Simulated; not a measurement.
AgI (wurtzite, P6_3mc) under volume change, the unnamed program at the HSE06 level (PAW), shape and atoms relaxed at each volume.

```csv
V (Å³/atom),E − E(relaxed) (meV/atom),P (GPa),gap on the k-mesh (eV)
33.003,28.9,3.13,2.52
34.091,12.0,1.88,2.53
35.179,2.8,0.85,2.53
36.267,0.0,0.00,2.53
37.355,2.5,-0.71,2.54
38.443,9.3,-1.29,2.54
39.531,19.7,-1.77,2.55
```

Task: What does a third-order Birch–Murnaghan fit give for V₀, B₀ and B′?

Result: V₀ = 36.27 Å³/atom, B₀ = 25.8 GPa, B′ = 5.3.

Task: How does the gap respond to pressure near equilibrium?

Result: It hardly responds. The gap on this mesh falls slightly under compression, from 2.55 eV at -1.77 GPa to 2.52 eV at 3.13 GPa.

Symmetry was held in the HSE06 relaxation. The run is not spin-polarised. Spin–orbit coupling is left out wherever it is not named.

Potentials: the later of the program's two PAW sets.
